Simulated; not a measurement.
**BaCu and its competing phases**

Theory: DFT PBE, scalar-relativistic, plane waves, PAW. All cells share a 420 eV cutoff and Γ-centred k meshes spaced at most about 0.3 Å⁻¹ (about 0.25 or finer for metals, 2π included). No spin polarisation.

Energies over the elements count from the elements' standard structures at the same level, with no fitted energy shifts.

These are static total energies at zero pressure.

The competitors are the elements and 2 reference phases of this chemical system (from databases or known types: BaCu, BaCu13), relaxed at the same level; other known phases may be missing.

The candidate was reached from: random sheet. This is a two-dimensional sheet: the third axis spans vacuum and isn't periodic.

```cif
data_structure
_symmetry_space_group_name_H-M 'P 1'
_symmetry_Int_Tables_number 1
_cell_length_a 4.5031
_cell_length_b 4.5031
_cell_length_c 23.8000
_cell_angle_alpha 90.000
_cell_angle_beta 90.000
_cell_angle_gamma 90.000
_cell_volume 482.62
loop_
_atom_site_label
_atom_site_type_symbol
_atom_site_fract_x
_atom_site_fract_y
_atom_site_fract_z
_atom_site_occupancy
Ba1 Ba 0.50000 0.50000 0.29412 1
Cu1 Cu 0.00000 0.00000 0.29412 1
```

**Question.** Is it stable, and against what?

**Answer.** Not the lowest form: another structure of the same formula lies lower. Its formation energy is 0.628 eV/atom. The lowest competing phase at this composition is this:

| phase | space group | source | share of atoms | ΔE_f (eV/atom) |
| --- | --- | --- | --- | --- |
| BaCu | P6_3/mmc (No. 194) | Materials Project | 1.0000 | -0.084 |

The candidate lies 0.71 eV/atom above this phase. The rivals are bulk phases, so the margin includes the cost of making a free sheet.
